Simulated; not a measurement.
An input for a plane-wave PAW code:

```yaml
crystal:
  lattice:
    - [3.2807622847, 0.0, 0.0]
    - [-1.6403811424, 2.8412234823, 0.0]
    - [0.0, 0.0, 5.9434100973]
  atoms:
    - { symbol: Pa, position: [0.3333333333, 0.6666666667, 0.2506375721], spin: 0.05 }
    - { symbol: Pa, position: [0.6666666667, 0.3333333333, 0.7493624279], spin: 0.05 }
    - { symbol: O, position: [0.0, 0.0, 0.0] }
basis:
  ecutwfc: 420
  ecutrho_ratio: 4
kpoints:
  mp_grid: { grid: [12, 12, 6] }
hamiltonian:
  xc: lda
scf:
  occupations: { method: gaussian, width: 0.05 }
output:
  forces: true
  stress: true
  eigenvalues: true
  populations: true
magnetization:
  spin_polarized: true
relax:
  f_tol: 0.01
  max_steps: 40
  cell: { stress_tol: 0.1, fix: [volume] }
```

Launched as:
```sh
dft run input.yaml --threads 4 --pin off --max-ram 4096MiB --backend cpu --events-out ev --progress --plain --runs-dir out
```

This is a trial structure made by placing the elements on a prototype's sites, so it needn't be the stable form.

Output, machine lines left out:

```
band count auto-derived: 34 (N_el = 32.0; filled up to band 16; 21 by the electrons, moments and atoms)
Pseudopotentials: kind: paw
Pseudopotential: Pa, paw, valence charge 13, recommended cutoff 420 eV (normal), Pa.paw
Pseudopotential: O, paw, valence charge 6, recommended cutoff 420 eV (normal), O.paw
Crystal: 3 atoms, lattice volume = 55.401 Å³
Basis set: ecut = 420 eV, 1099 PW (Γ)
Bands: 34, of which v1, the nominal top of the filled ones, is band 16 counted from 1 (15 counted from 0)
Symmetry: 12 space group operations
Space group: P-3m1 (ITA 164), of the structure as read, at distance tolerance 3.8e-5 Å
Magnetic group: BNS 164.85 (UNI 1315), of the structure as read, at distance tolerance 3.8e-5 Å
k-points: 100 of 864
Initial density: superposition of atomic densities (chi_scale 0.1, normalization cell, long waves kept (reshape's long-wave potential 0.21 eV rms))
Starting moments: Σ|m| = 0.1 μB on 2 of 3 sites
Initial wavefunctions: pseudopotential atomic-orbital guess
Functional: x = slater, c = lda
```

SCF trace (energy estimate counted from the last row; the run made several SCF loops, for ionic steps, more bands or searches for a lower state, numbered loop.iteration):
```tsv
iteration	ΔE (eV)	density residual (eV)
1.1	-6.097	3.61e1
1.2	-2.300	1.20e1
1.3	-0.526	3.13e0
1.4	0.049	9.30e-2
1.5	0.014	2.13e-2
1.6	1.8e-03	3.02e-3
1.7	7.5e-05	1.10e-4
1.8	8.4e-05	2.47e-6
1.9	8.0e-05	1.03e-7
1.10	8.0e-05	1.12e-8
1.11	7.9e-05	2.64e-9
2.1	-6.6e-04	8.04e-3
2.2	3.7e-04	1.41e-3
…	…	…
4.1	0.000	1.18e-8
4.2	0.000	1.79e-9
4.3	0.000	2.81e-10
4.4	0.000	2.39e-11
```

```
SCF converged after 4 iterations
Magnetization: 0.0000 μB (16.0000 up, 16.0000 down)
Absolute magnetization: 0.0000 μB (∫|ρ↑−ρ↓|, with the PAW one-centre terms)
Per-site moments (μB) at R_I (Å): [(0.00000, 0.99349), (0.00000, 0.99349), (0.00000, 0.99349)]
Free energy (F): -27114.667334 eV
E sigma→0 (E₀):  -27114.665433 eV
Entropy (-TS):   -0.003801 eV (-1.267 meV/atom)
Fermi energy:    19.536118 eV
--- Forces (eV/Å), atoms counted from 1 ---
  atom   1  Pa     0.00000000     0.00000000    -0.00177141
  atom   2  Pa     0.00000000     0.00000000     0.00177141
  atom   3  O      0.00000000     0.00000000     0.00000000
--- Stress (GPa, compression-positive) ---
        0.138467       0.000000       0.000000
        0.000000       0.138467       0.000000
        0.000000       0.000000       0.066906
  P = ⅓ Tr σ = 0.1146 GPa (1.146 kbar)
--- Relaxed structure (3 steps of the walk, 2 accepted, 1 SCFs on fresh bases) ---
  F+E_penalty+E_count = -27114.66733381 eV   max|allowed force component| = 1.771e-3 eV/Å   (the final SCF, on the basis selected at the relaxed cell)
  cell:  # Å, volume = 55.4008 Å³
    - [3.28221, 0.00000, 0.00000]
    - [-1.64111, 2.84248, 0.00000]
    - [0.00000, 0.00000, 5.93815]
  atoms:
    - { symbol: Pa, position: [0.33333, 0.66667, 0.25033] }
    - { symbol: Pa, position: [0.66667, 0.33333, 0.74967] }
    - { symbol: O, position: [0.00000, 0.00000, 0.00000] }
--- Löwdin populations: 3 sites ---
  site symbol       q [e]    m [muB]
     0     Pa     12.8566     0.0000
     1     Pa     12.8566     0.0000
     2      O      6.2166     0.0000
```

In short (LDA): energy lowered by 0.0 meV/atom, pressure 0.1 GPa, gap on the mesh zero (metallic), no spin moment left.

Spin–orbit coupling, which matters for such heavy elements, is left out. The starting moments died out; a magnetic state reached from other starts isn't excluded.

Cost: of two timed runs behind this (inputs of 3 atoms), the shorter took 40 s of wall time and the longer 43 s, on 4 threads (processor not recorded). Of these: LDA fixed-volume relaxation, 40 s. The program was a development build.
